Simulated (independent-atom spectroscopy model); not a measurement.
## Angle-resolved photoemission from 8.4 nm TiN on SrTiO₃

Calculated: angle-resolved photoelectron peak ratio of a uniform film on a substrate, with effective attenuation lengths from TPP-2M inelastic mean free paths (nominal band gaps) corrected for elastic scattering by the single-scattering albedo, Dirac-Hartree-Slater cross sections, magic-angle geometry in the dipole approximation. Angles are from the surface normal. Film TiN (4.83 g/cm³) on SrTiO₃ (5.12 g/cm³), photon energy 5414.7 eV, peaks N 1s (film) and Sr 2p3/2 (substrate).

Attenuation lengths: 6.74 nm for the film peak in the film, 4.89 nm for the substrate peak in the film and 4.85 nm in the substrate.

The ratio is R = R∞·[1 − exp(−d/(L_f cos θ))]/exp(−d/(L_s cos θ)), with L_f and L_s the first two lengths and R∞ = 0.1158 the ratio of the bulk signals, which holds the third.

```
emission angle (°)  film/substrate ratio
                 0                 0.460
                10                 0.476
                20                 0.530
                30                 0.643
                40                 0.877
                45                  1.09
                50                  1.44
                55                  2.05
```
